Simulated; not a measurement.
Given:

Starting cell, VN (rock salt):

```xyz
2
Lattice="0.0000 2.0524 2.0524 2.0524 0.0000 2.0524 2.0524 2.0524 0.0000" Properties=species:S:1:pos:R:3 pbc="T T T"
N      0.0000     0.0000     0.0000
V      2.0524     2.0524     2.0524
```

Scan: atom 1 (N, nearest neighbour V at 2.052 Å; its periodic images, 2.9 Å or more away, move with it) is displaced towards the nearest neighbour, direction (0.000, 0.000, 1.000) in Cartesian axes, by s. The other atoms stay.

Calculation: r2SCAN (plane waves to 500 eV, PAW, scalar-relativistic). k mesh 16×16×16 (Γ-centred), Fermi-Dirac smearing 0.05 eV. The energy includes the smearing's −TS. Left out: 2 of 11 points, with atoms too close for the PAW data. With partly filled bands, energies and forces of such displacements shift with the k mesh and the smearing. On this mesh the relaxed cell isn't quite at rest: it carries a pressure of -0.8 GPa (compression positive) at the zero of the scan. Relaxed VN ends ferromagnetic. The PAW data are the program's earlier set. VN was relaxed with its symmetry unable to fall. Other magnetic orders were not checked, so this need not be the ground state. ΔE is measured from the undisplaced structure.

The scan covers s from -0.328 to 0.328 Å in 9 points.

Problem. Is the energy the same for equal positive and negative displacements?

Solution. Even: the same for both signs. With its periodic images moving along, the atom's site symmetry in this cell is m-3m.

Problem. What is the energy change at s = 0.328 Å?

Solution. 467 meV/cell.

Problem. What force acts on the atom along the line at s = -0.328 Å?

Solution. 3.78 eV/Å.

Problem. What is the force constant k = d²E/ds² of this move at s = 0?

Solution. 5.85 eV/Å².

Problem. With two atoms in the cell this is the zone-centre optical mode. What wavenumber follows?

Solution. 380 cm⁻¹.

(A displaced cell: forces are minus the slopes of the energy, force constants its curvatures, and phonons follow from these.)
